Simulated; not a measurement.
**PaTl3 in the BiF3-type structure**

Method: PBEsol, scalar-relativistic; collinear spin; PAW, 420 eV, 8×8×8 k-mesh, Gaussian smearing of 0.05 eV. The datasets are the program's generated set soft_2.

```yaml
crystal:
  lattice:
    - [0.00000, 3.74936, 3.74936]
    - [3.74936, 0.00000, 3.74936]
    - [3.74936, 3.74936, 0.00000]
  atoms:
    - { symbol: Pa, position: [0.00000, 0.00000, 0.00000] }
    - { symbol: Tl, position: [0.50000, 0.50000, 0.50000] }
    - { symbol: Tl, position: [0.25000, 0.25000, 0.25000] }
    - { symbol: Tl, position: [0.75000, 0.75000, 0.75000] }
```

The cell came from substitution into a structure type; no database entry of this phase was matched, which doesn't show that none exists.

Magnetic state: ferromagnetic, site spin moments Pa 0.82 μB.

The cell is relaxed to zero pressure at this level.

The cell has space group Fm-3m (read at 0.01 Å). In it the stress is -0.01, -0.01, -0.01, 0.00, 0.00, 0.00 GPa and the largest force component 0.000 eV/Å. Each change below starts from this cell, without further relaxation. Stress is in GPa, positive in compression, in the order xx, yy, zz, yz, xz, xy; energies are counted from the cell above and are free energies with the smearing's entropy, which match forces and stress in a metal.

Problem. What happens when atom 1 (Pa) is moved by 0.02 Å along y?

Solution. The energy changes by 0.7 meV per cell, and the force on it along the shift is -0.069 eV/Å (−F/u = 3.43 eV/Å²). Stress: 0.00, -0.01, 0.00, 0.00, 0.00, 0.00.
```tsv
atom	Fx (eV/Å)	Fy	Fz
Pa1	0.000	-0.069	0.000
Tl2	0.000	0.004	0.000
Tl3	0.000	0.032	0.000
Tl4	0.000	0.032	0.000
```

Problem. What stress follows from an engineering strain of -2 % in zz, atoms carried along?

Solution. 1.40, 1.40, 0.95, 0.00, 0.00, 0.00 GPa; the energy changes by 5.8 meV per cell. Spin moments: Pa 0.76 μB.
The stress across the strain changes more than along it (C12 over C11 with clamped atoms), which a stable cubic crystal can't show: the cell is unstable or the mesh too coarse.
The change of the stress over the strain gives a clamped-atom stiffness of about 48 GPa for this component, a secant value that lies under the elastic constant in tension and over it in compression, by several per cent for each per cent of strain.
In a harmonic crystal the energy would rise by V(½Cε² − σ₀ε), with σ₀ the stress of the unstrained cell, = 6.2 meV, close to the run's value; the rest has the sign of the anharmonic part, which a secant stiffness overstates.

Scalar-relativistic only: spin–orbit splittings of the heavy atoms' levels are missing. The run wasn't fully tested for a lower electronic state. Site moments are of spin, integrated over atomic spheres. No antiparallel order was tried.

Timing: 3 timed runs behind this (inputs of 4 atoms) took 12 to 13 s of wall time each, on 4 threads (processor not recorded). The program was a development build.
